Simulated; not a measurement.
In PBE (plane waves, PAW), Ti3AlB in the anti-perovskite structure (Pm-3m) relaxes to a = 4.269 Å. Al has 12 nearest neighbours from 3.02 Å (cuboctahedral); B has 6 nearest neighbours from 2.13 Å (octahedral). Its formation energy from the elements is -397 meV/atom, with no fitted shifts.

Electronic character: metallic (no gap).

The bulk modulus is 129 GPa.

The start of the workflow was typed in or built on a structure type; neither database checked (COD, Materials Project) lists it. Whether it is the stable phase at ambient conditions was not checked. The PBE relaxation kept the symmetry of its start; whether a distortion lowers the energy is not shown. The run is not spin-polarised. The references are the lowest solids computed at this level, not always the standard phases.

Potentials: the earlier of the program's two PAW sets.
